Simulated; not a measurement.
W2CO2:
```yaml
crystal:
  lattice:
    - [3.10972, 0.00000, 0.00000]
    - [-1.55486, 2.69310, 0.00000]
    - [0.00000, 0.00000, 35.00000]
  atoms:
    - { symbol: O, position: [0.33333, 0.66667, 0.43592] }
    - { symbol: W, position: [0.66667, 0.33333, 0.46839] }
    - { symbol: C, position: [0.00000, 0.00000, 0.50000] }
    - { symbol: W, position: [0.33333, 0.66667, 0.53161] }
    - { symbol: O, position: [0.66667, 0.33333, 0.56408] }
```
The layer is periodic in x and y and isolated along z.

Relaxed with PBE. Special points in fractions of this cell's reciprocal vectors: Γ (0.000, 0.000, 0.000); M (0.500, 0.000, 0.000); K (0.333, 0.333, 0.000).

Task: List the band energies nearest the Fermi level at these points for plane-wave PAW PBE with spin–orbit coupling.

Result: In eV from the Fermi level; about four levels below and three above (degenerate sets whole), none deeper than 8.9 eV; points with the same levels are listed once.

```
k                    below                above
-  -----------------------  -------------------
Γ  -2.53 -2.53 -0.74 -0.74  0.61 0.61 0.72 0.72
M  -3.26 -3.26 -2.71 -2.71  0.47 0.47 0.66 0.66
K  -0.57 -0.57 -0.57 -0.57  1.65 1.65 2.07 2.07
```

Space group P-3m1 (M2XT2 MXene (fcc sites)-type). The layer was typed in or built on a layer type; whether it exists free-standing was not checked. The cell was relaxed with PBE under the symmetry of its start; its stability against distortions is not shown here. The run is not spin-polarised. No Hubbard U is applied.

Potentials: the later of the program's two PAW sets.
